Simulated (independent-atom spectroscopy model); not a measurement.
## X-ray reflectivity of Zr / MgO / CdTe / Si

Simulated: specular X-ray reflectivity by Parratt recursion with Névot-Croce roughness and Henke factors; no beam divergence or background; θ is the grazing angle of incidence, not 2θ. Photon energy 10000 eV; layers from the top.

```
layer  density (g/cm³)  thickness (nm)  roughness of its top (nm)
   Zr             5.73            7.91                       0.42
  MgO             3.11            2.83                       0.41
 CdTe             5.18            3.63                       0.94
   Si             2.33       substrate                       0.75
```

```
θ (°)  log₁₀ R
  0.1    -0.01
 0.15    -0.03
  0.2    -0.09
 0.25    -0.30
  0.3    -0.86
 0.35    -1.41
  0.4    -1.45
 0.45    -1.69
  0.5    -2.33
 0.55    -4.19
  0.6    -2.64
 0.65    -2.40
  0.7    -2.51
 0.75    -2.83
  0.8    -3.27
 0.85    -3.53
  0.9    -3.66
 0.95    -3.94
    1    -4.07
 1.05    -3.81
  1.1    -3.66
 1.15    -3.71
  1.2    -3.93
 1.25    -4.28
  1.3    -4.60
 1.35    -4.72
  1.4    -4.79
 1.45    -4.84
  1.5    -4.75
 1.55    -4.64
  1.6    -4.63
 1.65    -4.76
  1.7    -5.03
 1.75    -5.43
  1.8    -5.76
 1.85    -5.71
  1.9    -5.57
 1.95    -5.48
    2    -5.45
 2.05    -5.50
  2.1    -5.63
 2.15    -5.87
  2.2    -6.23
 2.25    -6.60
  2.3    -6.58
 2.35    -6.38
  2.4    -6.27
 2.45    -6.26
  2.5    -6.33
 2.55    -6.49
  2.6    -6.74
 2.65    -7.10
  2.7    -7.45
 2.75    -7.44
  2.8    -7.24
 2.85    -7.12
  2.9    -7.11
 2.95    -7.20
    3    -7.37
 3.05    -7.64
```

The reflectivity stays below one half from 0.3° on. Away from its ends the grid shows 6 minima deeper than 0.02 in log₁₀ R, and log₁₀ R is -7.6 at 3.05°.
